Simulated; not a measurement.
The calculation used DFT PBE, scalar-relativistic, plane waves, PAW. Settings: cutoff 420 eV, Γ-centred meshes spaced at most about 0.3 Å⁻¹, and about 0.25 Å⁻¹ or finer for metals (2π included), Gaussian smearing. No spin polarisation.

Each guess is relaxed in cell and atoms at zero pressure, on a coarse mesh first where it starts far from rest and then on a converged one. The steps can't lower the symmetry of the start, but it can rise. Energies are static (0 K, no zero-point motion).

Two unrelaxed guesses for BaSnGe:

A.

```
Ba Sn Ge
1.0
     4.68826    0.00000    0.00000
    -2.34413    4.06015    0.00000
     0.00000    0.00000    4.99009
Ba Sn Ge
1 1 1
Direct
  0.00000 0.00000 0.00000
  0.66667 0.33333 0.50000
  0.33333 0.66667 0.50000
```

B.

```
Ba Sn Ge
1.0
     4.20186    0.00000    0.00000
     0.00000    4.24224    0.00000
     0.00000    0.00000    4.37298
Ba Sn Ge
1 1 1
Cartesian
  2.1009 2.1211 2.1865
  2.1009 2.1211 0.0000
  0.0000 0.0000 0.0000
```

**Question.** Where do they end, and which end is lower?

**Answer.** A ends lower, by 0.56 eV/atom. A: P-6m2 at 31.7 Å³/atom → P-6m2 at 33.0 Å³/atom; B: Pmmm at 26.0 Å³/atom → P4/mmm at 36.6 Å³/atom. Counting Ge atoms around Ba and Sn (those within 1.25 times the shortest such distance or 1.15 times the sum of covalent radii; the shortest distance is added where it is long for a bond), the end of A has Ba 6, Sn 3 and the end of B has Ba 8 from 4.4 Å, Sn 4. End of A. Conventional cell: a = 4.824 Å, c = 4.906 Å. Around Ba lie 6 Ge at 3.71 Å and 6 Sn at 3.71 Å; Sn is surrounded by 3 Ge at 2.79 Å and 6 Ba at 3.71 Å; around Ge lie 3 Sn at 2.79 Å and 6 Ba at 3.71 Å. End of B. Conventional cell: a = 4.082 Å, c = 6.593 Å. Around Ba lie 2 Sn at 3.30 Å and 4 Ba at 4.08 Å; around Sn lie 4 Ge at 2.89 Å and 2 Ba at 3.30 Å; around Ge lie 4 Sn at 2.89 Å.

Ends held by symmetry can be saddle points.
